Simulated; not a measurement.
The start is a generated cell, ZnRh placed in the AFLOW prototype AB_tI16_140_ab_h (B37, as in TlSe). Cell shape, volume and atoms are optimised at zero target pressure with PBEsol (plane waves to 420 eV, PAW, scalar-relativistic). The first steps use a coarse 8×8×8 k-mesh.

Initial structure:
```yaml
crystal:
  lattice:
    - [-3.12875, 3.12875, 2.73132]
    - [3.12875, -3.12875, 2.73132]
    - [3.12875, 3.12875, -2.73132]
  atoms:
    - { symbol: Rh, position: [0.75000, 0.75000, 0.00000] }
    - { symbol: Rh, position: [0.25000, 0.25000, 0.00000] }
    - { symbol: Rh, position: [0.25000, 0.75000, 0.50000] }
    - { symbol: Rh, position: [0.75000, 0.25000, 0.50000] }
    - { symbol: Zn, position: [0.17900, 0.67900, 0.85800] }
    - { symbol: Zn, position: [0.32100, 0.17900, 0.50000] }
    - { symbol: Zn, position: [0.67900, 0.82100, 0.50000] }
    - { symbol: Zn, position: [0.82100, 0.32100, 0.14200] }
```

Q: What pressure does the first self-consistent step give?

A: +39.1 GPa (positive: the cell is compressed).

Q: Does the structure survive the relaxation? Give the final space group.

A: The space group goes from I4/mcm (No. 140) to Pm-3m (No. 221); the end is CsCl type, with 2 atoms in the primitive cell.

Q: How much energy is released per atom?

A: 1.16 eV/atom.

Q: How does the volume change?

A: -1.7 %, from 13.37 to 13.14 Å³/atom.

Q: What band gap does the relaxed structure have at this level?

A: Zero (metallic).

Q: What does it relax into? Give the structure.

A: 
```cif
data_RhZn
_chemical_formula_sum 'Rh1 Zn1'
_space_group_name_H-M_alt 'Pm-3m'
_space_group_IT_number 221
_space_group_name_Hall '-P 4 2 3'
_cell_length_a 2.97314
_cell_length_b 2.97314
_cell_length_c 2.97314
_cell_angle_alpha 90.000
_cell_angle_beta 90.000
_cell_angle_gamma 90.000
loop_
_atom_site_label
_atom_site_type_symbol
_atom_site_symmetry_multiplicity
_atom_site_Wyckoff_symbol
_atom_site_fract_x
_atom_site_fract_y
_atom_site_fract_z
_atom_site_occupancy
Rh1 Rh 1 b 0.50000 0.50000 0.50000 1
Zn1 Zn 1 a 0.00000 0.00000 0.00000 1
```

Final values are on a 16×16×16 k-mesh of the relaxed cell. No spin polarisation in the result.

The run could not lose the symmetry of its start; a randomly shaken copy of 4 atoms returns to this structure.

The first start was generated by placing the elements on the sites of a structure type. Materials Project lists a structure of ZnRh in the same space group, Pm-3m (No. 221); the sites were not compared with it, nor with measured phases.
